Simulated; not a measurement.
MgSn2O in space group R3m (No. 160; Mg on 3a, O on 3a, Sn on 3a, Sn on 3a) under volume change, the unnamed program at the PBEsol level (PAW), shape and atoms relaxed at each volume.

```csv
V (Å³/atom),E − E(relaxed) (meV/atom),P (GPa)
20.881,33.8,5.74
21.569,14.1,3.49
22.257,3.3,1.59
22.946,0.0,0.00
23.634,3.0,-1.33
24.322,11.2,-2.45
25.011,23.8,-3.40
```

### Question
What does a third-order Birch–Murnaghan fit give for V₀, B₀ and B′?

### Answer
V₀ = 22.95 Å³/atom, B₀ = 48.5 GPa, B′ = 4.8.

The start of the workflow was typed in or built on a structure type; neither database checked (COD, Materials Project) lists it. Its standing as an ambient phase is unchecked. The PBEsol relaxation kept the symmetry of its start; whether a distortion lowers the energy is not shown. The volume moved by 19 % from the start of the relaxation. Spin–orbit coupling is left out wherever it is not named.

Potentials: the earlier of the program's two PAW sets. The files were generated under PBE; for other functionals the program regenerates the frozen cores, and for LDA and PBEsol the local potential too.
